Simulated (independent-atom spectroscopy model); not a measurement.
## Electron backscattering and penetration of TbS

Material: TbS, density 7.559 g/cm³ (from a cell in the Crystallography Open Database). Simulated by single-scattering Monte Carlo in a thick homogeneous target (6000 tracks per energy, so values carry statistical noise): Dirac partial-wave elastic cross sections of free atoms and continuous slowing down by the Joy-Luo formula, without straggling or secondary electrons. Tracks are followed down to 3 % of the beam energy or 100 eV, whichever is larger.

Input settings:

```yaml
task: "sem"
elements: ["Tb", "S"]
counts: [1, 1]
density: 7.559   # g/cm^3
beam_energy: [25, 30, 50]   # keV
tilt: 30   # deg
```

Beam tilt 30° from the normal.

```csv
beam (keV),backscatter coefficient,mean exit energy / beam energy,depth holding 99 % of tracks (nm),median deposition depth (nm),radius holding 90 % of exits (nm)
25,0.46,0.76,1800,510,970
30,0.47,0.77,2400,670,1300
50,0.47,0.77,5400,1500,3000
```

Run: 2.5 s of CPU time on 1 thread of Intel(R) Xeon(R) Processor @ 2.60GHz (shared host), peak memory 0.87 GiB.
